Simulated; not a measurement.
Computed minus measured formation energy (eV/atom) for the class «carbides, borides and silicides», with measured values taken at room temperature or with no temperature stated; static-lattice DFT (plane waves, PAW), no fitted corrections.

The last column compares like with like; the sets of the other columns can differ by functional.

```csv
functional,phases,mean,median,mean absolute,10th percentile,90th percentile,share above zero (%),"mean absolute, this / PBE on shared phases (number)"
PBE,28,0.05,0.08,0.12,-0.11,0.22,64,–
PBEsol,24,-0.05,-0.09,0.13,-0.23,0.11,42,0.12 / 0.14 (14)
r²SCAN,37,0.00,0.00,0.06,-0.09,0.09,51,0.07 / 0.12 (21)
LDA,17,-0.07,-0.07,0.13,-0.26,0.10,41,0.11 / 0.12 (10)
```

PBE: Some cases that may be named, with their rank among the 28 from the lowest: CoSi2, fluorite or antifluorite type -0.11 eV/atom (rank 4); Si2W, MoSi2 or CaC2 type -0.06 eV/atom (rank 7); WC, P-6m2 (W on 1a, C on 1f) 0.06 eV/atom (rank 14); ZrB2, P6/mmm (Zr on 1a, B on 2d) 0.10 eV/atom (rank 15); NbC, rock salt 0.19 eV/atom (rank 24); HfC, rock salt 0.25 eV/atom (rank 28).

Main sources of the measured values: Amanda Wang, Ryan Kingsbury, Matthew McDermott et al., Scientific Reports (2021), doi:10.1038/s41598-021-94550-5 (46). Thermal and zero-point effects are part of the differences unless removed. Counted is every phase computed here with the space group of the measured one (and its sites, where the table gives them), a cell at rest and a checked measured value, whatever its miss; left out are measured values whose sources disagree or whose phase is assumed, solids of gases (flat energy surfaces), α-Mn (its cell cannot hold its order), one run of grey As with plain r²SCAN (listed as faulty; its layers came apart, a miss of about +30 % in volume), phases set aside for tests, runs that warned of a lower state, left its symmetry open or disagreed on a gap between mesh and path, and filed cells over 0.3 eV/atom above the elements; 19 phases of this class that reached the table have a measured value on another basis or fall under these rules. The largest misses, which weigh on the means more than on the medians, may be other minima, other states or faults of the measured value.

7 of the phases carry moments, in the orders computed and without U. 1 hold 4f electrons in the valence, where a lower state may exist. 1 relaxed far from the usual cell at some level.

Began spin-polarised and lost the moments: CoSi2, fluorite or antifluorite type. All cells were relaxed under the symmetry of their starts (and spin orders); stability against distortions was not tested throughout. Named crystals with no word on spin ran without spin polarisation. Scalar-relativistic: spin–orbit coupling is off unless named, which matters more the heavier the elements.

Potentials: the later of the program's two PAW sets.

The program is a plane-wave DFT code.

Formation energies count from the lowest solids of the elements computed at the same level, not from gases.
